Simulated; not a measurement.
The relaxed structure here is a generated cell of TaAs: the first start was made by a random draw of sites in a space group, and the end was not matched to a known phase here, so it may be hypothetical. Known forms of TaAs include space group No. 109.

One stationary structure of TaAs. Computed with PBEsol (plane waves to 420 eV, PAW, scalar-relativistic).

```cif
data_AsTa
_chemical_formula_sum 'As1 Ta1'
_space_group_name_H-M_alt 'P 1'
_space_group_IT_number 1
_cell_length_a 4.93499
_cell_length_b 4.93499
_cell_length_c 4.93499
_cell_angle_alpha 146.370
_cell_angle_beta 146.370
_cell_angle_gamma 48.297
loop_
_space_group_symop_operation_xyz
  'x, y, z'
loop_
_atom_site_label
_atom_site_type_symbol
_atom_site_fract_x
_atom_site_fract_y
_atom_site_fract_z
_atom_site_occupancy
As1 As 0.35214 0.35214 0.00000 1
Ta1 Ta 0.64157 0.64157 0.00000 1
```

### Question
Find the space group and the Wyckoff positions (tolerance 0.01 Å).

### Answer
Space group I4mm (No. 107); a = 2.8552 Å, b = 2.8552 Å, c = 9.0062 Å, α = 90.00°, β = 90.00°, γ = 90.00°

| atom | site | symmetry | x | y | z |
|---|---|---|---|---|---|
| As | 2a | 4mm | 0.0000 | 0.0000 | 0.3521 |
| Ta | 2a | 4mm | 0.0000 | 0.0000 | 0.6416 |

### Question
Give the shortest distances between elements (the closest pairs, up to four, under 3.6 Å).

### Answer
As–Ta 2.61 Å; As–As 2.86 Å; Ta–Ta 2.86 Å.

```json
{
 "volume_per_atom": "18.35 Å³",
 "band_gap": "no gap (metallic)",
 "Density of states at the Fermi level": "about 0.73 states/eV/atom (0.05 eV Fermi–Dirac broadening, 23×23×23 k-mesh)"
}
```

No spin polarisation in the result.

The run could not lose the symmetry of its start: the end is stationary, and may be a saddle point rather than a minimum.
